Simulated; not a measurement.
Values for one crystal, relaxed and computed with DFT-PBEsol with PAW potentials; other levels are named.

| Property | Result |
|---|---|
| Volume per atom | 17.71 Å³ |
| Electronic character | metallic (no gap) |
| Pressure derivative B′ | 4.4 |
| Gap with spin–orbit coupling | none (metallic) |
| Mechanical stability | unstable (C has a negative eigenvalue) |
| Formation energy from the elements (no fitted shifts) | 0.14 eV/atom |
| Bulk modulus (Birch–Murnaghan fit) | 220 GPa |

Which compound is it?
A) AlPd, rock salt
B) GaIr, nearly CsCl type
C) NbIr, rock salt
D) TaGa3, Cu3Au type

C, NbIr, rock salt

Space group Fm-3m (rock salt). The start of the workflow was typed in or built on a structure type; neither database checked (COD, Materials Project) lists it. COD files the formula under space group No. 123, so this cell is another polymorph or a model. Its standing as an ambient phase is unchecked. The cell was relaxed with PBEsol under the symmetry of its start. No spin polarisation was allowed. The references are the lowest solids computed at this level, not always the standard phases. Scalar-relativistic: spin–orbit coupling is off unless named, which matters more the heavier the elements.

Potentials: the earlier of the program's two PAW sets. The files were generated under PBE; for other functionals the program regenerates the frozen cores, and for LDA and PBEsol the local potential too.
